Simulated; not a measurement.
The elements of this relaxed trial crystal are hidden behind letters.

```
lattice vectors (Å)
   2.8755    0.0000    0.0000
  -1.4377    2.4902    0.0000
   0.0000    0.0000    9.2145
fractional positions
X 0.6667 0.3333 0.7835
X 0.3333 0.6667 0.2165
X 0.0000 0.0000 0.5000
Z 0.0000 0.0000 0.0000
```

Method: DFT PBE, scalar-relativistic, plane waves, PAW. Plane waves to 420 eV, an 18×18×6 mesh through Γ for the 4-atom cell and 0.10 eV Gaussian smearing; no spin polarisation.

```
Space group                                : P-3m1 (No. 164)
Conventional cell                          : a = 2.875 Å, c = 9.214 Å
Volume per atom                            : 16.50 Å³
Density                                    : 3.20 g/cm³
Formation energy                           : −0.22 eV/atom
Gap on the 18×18×6 mesh of the 4-atom cell : 0 eV (a metal)
```

Energies are uncorrected and count from the elements' standard states at the same level.

Task: X is an s-block element of period 2 and Z is a d-block element of period 5. Which elements are they?

Result: X = Li, Z = Pd, so the formula is Li3Pd. Density times volume gives a mean mass of 3.20 × 16.50/1.6605 = 31.8 u per atom, and this set has 31.8 u. Among the elements that the hints allow, only these give it. Around Li on a site of symmetry 3m lie 3 Pd at 2.60 Å, 6 Li at 2.88 Å and 3 Li at 3.10 Å; Li on a site of symmetry -3m has 6 Li at 2.88 Å and 6 Li at 3.10 Å; Pd has 6 Li at 2.60 Å and 6 Pd at 2.88 Å.

A later test with randomly moved atoms came back to the same energy, though modes that don't fit the test's cell weren't probed.

Wall-clock times with 4 atoms in the input, where recorded: PBE single point (2 runs), 1.2 to 5.5 s each; PBE cell relaxation, 27 s. They ran on one thread of Arm Neoverse V2. Launch command: `dft run input.yaml --threads 1 --pin off --max-ram 3072MiB --backend cpu --events-out ev --progress --plain --runs-dir out`. This isn't a like-for-like benchmark. The hosts were shared, so the times are rough. The program was a development build.
